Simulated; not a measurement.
Relaxed ZrSe2 (CdI2 type):

```
ZrSe2
1.0
    3.78852     0.00000     0.00000
   -1.89426     3.28095     0.00000
    0.00000     0.00000     6.18210
Zr Se
1 2
Direct
  0.00000   0.00000   0.00000
  0.33333   0.66667   0.25371
  0.66667   0.33333   0.74629
```

Scan: atom 2 (Se, nearest neighbour Zr at 2.692 Å; its periodic images, 3.8 Å or more away, move with it) is displaced along Cartesian [110], direction (0.707, 0.707, 0.000) in Cartesian axes, by s. The other atoms stay.

Calculation: r2SCAN+rVV10 (plane waves to 500 eV, PAW, scalar-relativistic). k mesh 8×8×5 (Γ-centred), Fermi-Dirac smearing 0.05 eV. The energy includes the smearing's −TS. ZrSe2 is run without spin polarisation. ZrSe2 was relaxed with its symmetry unable to fall. The zero of ΔE is the undisplaced structure.

Estimate the ΔE (meV/cell) for s (Å) = -0.540, -0.432, -0.324, -0.216, -0.108, 0.324, 0.432, 0.540.


| s (Å) | ΔE (meV/cell) |
|---|---|
| -0.540 | 450 |
| -0.432 | 300 |
| -0.324 | 176 |
| -0.216 | 82 |
| -0.108 | 21 |
| 0.324 | 248 |
| 0.432 | 474 |
| 0.540 | 797 |

(For displaced atoms, the force is minus the slope of the energy, and its curvature is a force constant, which sets phonon frequencies.)
